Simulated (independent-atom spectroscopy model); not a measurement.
Model calculation of the specular X-ray reflectivity by Parratt recursion with Névot-Croce roughness and Henke factors; no beam divergence or background; θ is the grazing angle of incidence, not 2θ. Photon energy 6930.3 eV (λ = 1.7890 Å).

Problem. A film of Cu lies on MgO (density 3.58 g/cm³, roughness 0.81 nm). What thickness, density and surface roughness give this curve?

(θ (°), log₁₀ R): (0.100, -0.01), (0.150, -0.01), (0.200, -0.01), (0.250, -0.02), (0.300, -0.02), (0.350, -0.06), (0.400, -0.13), (0.450, -0.25), (0.500, -0.47), (0.550, -0.82), (0.600, -1.36), (0.650, -2.11), (0.700, -2.35), (0.750, -2.06), (0.800, -1.96), (0.850, -2.00), (0.900, -2.14), (0.950, -2.39), (1.000, -2.74), (1.050, -3.20), (1.100, -3.53), (1.150, -3.39), (1.200, -3.21), (1.250, -3.14), (1.300, -3.17), (1.350, -3.28), (1.400, -3.48), (1.450, -3.76), (1.500, -4.12), (1.550, -4.44), (1.600, -4.45), (1.650, -4.31), (1.700, -4.22), (1.750, -4.22), (1.800, -4.29), (1.850, -4.44), (1.900, -4.65), (1.950, -4.93), (2.000, -5.24), (2.050, -5.42), (2.100, -5.40), (2.150, -5.33), (2.200, -5.30), (2.250, -5.34), (2.300, -5.44), (2.350, -5.60), (2.400, -5.82), (2.450, -6.08), (2.500, -6.31), (2.550, -6.44), (2.600, -6.45), (2.650, -6.44), (2.700, -6.46), (2.750, -6.53), (2.800, -6.66), (2.850, -6.83), (2.900, -7.04), (2.950, -7.26), (3.000, -7.46), (3.050, -7.57)

Solution. The curve was made with thickness 10.3 nm, density 8.46 g/cm³ and roughness 0.7 nm. In a fit the fringe spacing fixes the thickness, the fringe contrast, and the critical angle where the film's is the higher one, the density, and the decay at high angle the roughness. Three successive clear minima on this grid, from 1.1° to 2.05°, give λ/(2Δsin θ) ≈ 11 nm without a refraction correction.
